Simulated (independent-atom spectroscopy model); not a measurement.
# X-ray reflectivity of TiSi₂ / SnO₂ / MoS₂ / GaN

Simulated: specular X-ray reflectivity by Parratt recursion with Névot-Croce roughness and Henke factors; no beam divergence or background; θ is the grazing angle of incidence, not 2θ. Photon energy 8047.8 eV; layers from the top.

```csv
layer,density (g/cm³),thickness (nm),roughness of its top (nm)
TiSi₂,3.95,29.7,0.1
SnO₂,5.92,18.8,0.7
MoS₂,4.49,56,0.89
GaN,6.15,substrate,0.64
```

(θ (°), log₁₀ R): (0.060, -0.01), (0.070, -0.01), (0.080, -0.01), (0.090, -0.01), (0.100, -0.02), (0.110, -0.02), (0.120, -0.02), (0.130, -0.02), (0.140, -0.02), (0.150, -0.03), (0.160, -0.03), (0.170, -0.03), (0.180, -0.04), (0.190, -0.04), (0.200, -0.04), (0.210, -0.05), (0.220, -0.05), (0.230, -0.06), (0.240, -0.07), (0.250, -0.08), (0.260, -0.09), (0.270, -0.12), (0.280, -0.17), (0.290, -0.29), (0.300, -0.75), (0.310, -1.11), (0.320, -0.54), (0.330, -0.48), (0.340, -0.67), (0.350, -1.06), (0.360, -2.37), (0.370, -1.69), (0.380, -1.44), (0.390, -1.22), (0.400, -1.37), (0.410, -1.46), (0.420, -1.34), (0.430, -1.46), (0.440, -1.60), (0.450, -1.62)

The reflectivity stays below one half from 0.3° on. Away from its ends the grid shows 3 minima deeper than 0.02 in log₁₀ R, and log₁₀ R is -1.6 at 0.45°.
